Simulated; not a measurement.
The relaxed structure here is a generated cell of Sb: the first start was made by a random draw of sites in a space group, and the end was not matched to a known phase here, so it may be hypothetical. Known forms of Sb include space group No. 166.

A relaxed structure of Sb. Space group P4/nmm (No. 129). These are r2SCAN (plane waves to 500 eV, PAW, scalar-relativistic) values and carry that method's errors.

```cif
data_Sb2
_chemical_formula_sum 'Sb2'
_space_group_name_H-M_alt 'P 1'
_space_group_IT_number 1
_cell_length_a 3.77624
_cell_length_b 3.77624
_cell_length_c 4.47878
_cell_angle_alpha 90.000
_cell_angle_beta 90.000
_cell_angle_gamma 90.000
loop_
_space_group_symop_operation_xyz
  'x, y, z'
loop_
_atom_site_label
_atom_site_type_symbol
_atom_site_fract_x
_atom_site_fract_y
_atom_site_fract_z
_atom_site_occupancy
Sb1 Sb 0.00000 0.50000 0.84501 1
Sb2 Sb 0.50000 0.00000 0.15499 1
```

- Volume per atom: 31.93 Å³
- Band gap: no gap (metallic)
- Density of states at the Fermi level: about 0.63 states/eV/atom (0.05 eV Fermi–Dirac broadening, 12×12×11 k-mesh)
- Shortest distances: Sb–Sb 3.01 Å
- k-mesh: 12×12×11

No spin polarisation in the result.

The run could not lose the symmetry of its start: the end is stationary, and may be a saddle point rather than a minimum.
